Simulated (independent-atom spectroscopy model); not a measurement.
## NdP₂Rh₂: ion backscattering

Material: NdP₂Rh₂, density 8.296 g/cm³ (from a DFT-relaxed cell). Calculated for a thin film: kinematic factor at the mean atomic weight, Rutherford cross section in the laboratory frame with L'Ecuyer screening, area = atoms × cross section. Energy loss, isotope splitting and nuclear resonances are left out, resolution is ideal, and atoms about as light as the ion give no peak.

Conditions: 2 MeV ⁴He ions, scattering angle 120°.

```tsv
energy (keV)	assignment	relative intensity	kinematic factor	cross section (b/sr)
1354	P	11.0	0.6770	0.508
1780	Rh	100.0	0.8898	4.62
1840	Nd	88.6	0.9201	8.19
```

Question: How do the shares of the listed intensity compare with the atomic fractions?

Answer: Rh: 50.1 % of the intensity, 40.0 % of the atoms; Nd: 44.4 % of the intensity, 20.0 % of the atoms; P: 5.5 % of the intensity, 40.0 % of the atoms. The Rutherford cross section grows roughly as Z².
